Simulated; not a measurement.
## In2As and its competing phases

The calculation used an electronic-structure code, DFT PBE, scalar-relativistic, plane waves, PAW. All cells share a 420 eV cutoff and Γ-centred k meshes spaced at most about 0.3 Å⁻¹ (about 0.25 or finer for metals, 2π included). No spin polarisation.

Energies over the elements count from the elements' standard structures at the same level, with no fitted energy shifts.

Temperature and zero-point effects are left out. The reference form of As is held partly by dispersion forces, which this level lacks.

The competitors are the elements and 2 reference phases of this chemical system (from databases or known types: In3As, InAs), relaxed at the same level; other known phases may be missing.

The candidate was reached from: Au2S type (Pn-3m).

Space group Pn-3m:1 (No. 224). a = 6.188 Å, b = 6.188 Å, c = 6.188 Å, α = 90.00°, β = 90.00°, γ = 90.00°
```json
{"atom": "In", "site": "4b", "symmetry": ".-3m", "x": "0.2500", "y": "0.2500", "z": "0.2500"}
{"atom": "As", "site": "2a", "symmetry": "-43m", "x": "0.0000", "y": "0.0000", "z": "0.0000"}
```

Task: Into what would it decompose?

Result: Its formation energy is 0.529 eV/atom. The lowest competing mixture at this composition is this:

```
phase      space group   source  share of atoms  ΔE_f (eV/atom)
   In                -  element          0.3333         -0.0017
 InAs  F-43m (No. 216)      COD          0.6667          -0.244
```

The lowest database cell of In (-0.0017) lies slightly below the reference, hence the non-zero entry.

The mixture lies at -0.163 eV/atom, and the candidate lies 0.69 eV/atom above it. The candidate matches no cell in the subsets of the Crystallography Open Database and the Materials Project at hand. A phase this far over the hull is unlikely to be made. It has the cuprite type.
